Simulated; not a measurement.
**What DFT gives for Li2MnO3**

```
Mn Li O
1.0
     2.43844    4.21890    0.00000
     2.43844   -4.21890    0.00000
     1.64928    0.00000   -4.68966
Mn Li O
2 4 6
Direct
  0.16610 0.83390 0.00000
  0.83390 0.16610 0.00000
  0.50000 0.50000 0.00000
  0.00000 0.00000 0.50000
  0.66170 0.33830 0.50000
  0.33830 0.66170 0.50000
  0.21900 0.21900 0.77400
  0.78100 0.78100 0.22600
  0.57710 0.92950 0.77690
  0.07050 0.42290 0.22310
  0.42290 0.07050 0.22310
  0.92950 0.57710 0.77690
```

Single point with PBE, no spin polarisation. Cutoff 420 eV, PAW datasets, 5×5×5 Γ-centred k mesh, fermi-dirac filling (width 0.1 eV).

- Stress: The pressure is 3.6 GPa (compression positive), so with the atoms held at these fractions the cell would first expand.
- Charges: Bader charges in e: Li +0.89, Mn +1.73, O -1.17. In the mean Mn gives up most and O takes most.
- Electronic structure: Counting bands on this mesh leaves a gap of 0.10 eV, but it is narrow, so a finer mesh and a narrower smearing would have to settle it.
- Forces: The largest is on O9 (and as large on other atoms): 0.34 eV/Å, components (0.06, -0.33, 0.09). It makes 91° with the line to a nearest neighbour, Mn2 at 1.89 Å.

Origin: a database entry at a rescaled volume. Caveats: no spin polarisation, so a magnetic state may lie lower; the k mesh is coarse if the cell is a metal; the gap is not wide against the smearing.

Run time: the run behind this (12 atoms in its input) took 1.9 min of wall time on one thread (processor not recorded). The program was a development build.
